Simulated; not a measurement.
Consider the following.

Ag2S:
```
Ag2S
1.0
    4.17419     0.00000     0.00000
    0.00000     7.21023     0.00000
   -1.58066     0.00000     3.86390
Ag S
4 2
Direct
  0.50000   0.00000   0.50000
  0.50000   0.50000   0.50000
  0.10680   0.25000   0.89292
  0.89320   0.75000   0.10708
  0.72681   0.25000   0.27300
  0.27319   0.75000   0.72700
```

This is the PBEsol-relaxed structure. Tensor components refer to the Cartesian frame of this cell.

All from DFT-PBEsol with PAW potentials, unless another level is named. Give the electronic dielectric constant ε∞ (DFPT).

11.1 (xx), 9.06 (yy), 11.6 (zz), 0.6 (xz).

Space group Cmcm. The first step of the workflow began from a Materials Project structure, measured or hypothetical; the Crystallography Open Database copy checked does not list it. COD files the formula under space group No. 4, 14, so this cell is another polymorph or a model. Its standing as an ambient phase is unchecked. The PBEsol relaxation kept the symmetry of its start; whether a distortion lowers the energy is not shown. No spin polarisation was allowed. Scalar-relativistic: spin–orbit coupling is off unless named, which matters more the heavier the elements.

Potentials: the later of the program's two PAW sets.
